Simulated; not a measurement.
In r²SCAN+D4 (plane waves, PAW), ZrSeS in the trigonal phase (P3m1; Zr on 1a, Se on 1c, S on 1b) relaxes to a = 3.738 Å, c = 6.106 Å. Zr has 6 nearest neighbours from 2.56 Å (octahedral); Se has 3 nearest neighbours from 2.70 Å (trigonal pyramidal); S has 3 nearest neighbours from 2.56 Å (trigonal pyramidal). Against the elements it lies at -1.70 eV/atom, with no fitted shifts.

The Kohn–Sham gap is 0.96 eV (indirect). The valence maximum lies at Γ and the conduction minimum at L (3 equivalent valleys). HSE06 on the same cell gives 1.35 eV. Gap from r²SCAN+D4 with spin–orbit coupling: 0.85 eV. The electron mass is 0.30, 0.98, 2.9 mₑ (principal values).

An equation-of-state fit gives a bulk modulus of 22.8 GPa. The relaxed-ion elastic constants in GPa are C11 = 127, C12 = 25.9, C13 = 6.6, C14 = -2.2, C33 = 29.1, C44 = 8.1. The elastic constants imply a Debye temperature near 249 K. Perturbation theory gives ε∞ = 11.2 (xx = yy), 5.31 (zz). Letting the ions move raises it to ε0 = 46.8 (xx = yy), 5.87 (zz). Born charges are Zr +5.21, Se -2.46, S -2.75 e. Without the LO–TO term the highest mode at Γ lies at 311 cm⁻¹.

The first step of the workflow began from a Materials Project structure, measured or hypothetical; the Crystallography Open Database copy checked does not list it. With Se and S taken as one species the cell has the higher symmetry P-3m1, so it may be an ordered model of a mixed-site phase. Its standing as an ambient phase is unchecked. The cell was relaxed with r²SCAN+D4 under the symmetry of its start; whether a distortion lowers the energy is not shown. The run is not spin-polarised. The references are the lowest solids computed at this level, not always the standard phases. Scalar-relativistic: spin–orbit coupling is off unless named, which matters more the heavier the elements.

Potentials: the later of the program's two PAW sets.
